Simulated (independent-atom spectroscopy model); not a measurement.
**Angle-resolved photoemission from 0.87 nm LiNbO₃ on SrTiO₃**

Model calculation of the angle-resolved photoelectron peak ratio of a uniform film on a substrate, with effective attenuation lengths from TPP-2M inelastic mean free paths (nominal band gaps) corrected for elastic scattering by the single-scattering albedo, Dirac-Hartree-Slater cross sections, magic-angle geometry in the dipole approximation. Angles are from the surface normal. Film LiNbO₃ (4.52 g/cm³) on SrTiO₃ (5.12 g/cm³), photon energy 1486.7 eV, peaks Nb 3p3/2 (film) and Ti 2p3/2 (substrate).

Attenuation lengths: 1.94 nm for the film peak in the film, 1.80 nm for the substrate peak in the film and 1.69 nm in the substrate.

The ratio is R = R∞·[1 − exp(−d/(L_f cos θ))]/exp(−d/(L_s cos θ)), with L_f and L_s the first two lengths and R∞ = 1.372 the ratio of the bulk signals, which holds the third.

```
emission angle (°)  film/substrate ratio
                 0                 0.805
                10                 0.821
                20                 0.872
                30                 0.970
                40                  1.14
                45                  1.28
                50                  1.46
                55                  1.73
```
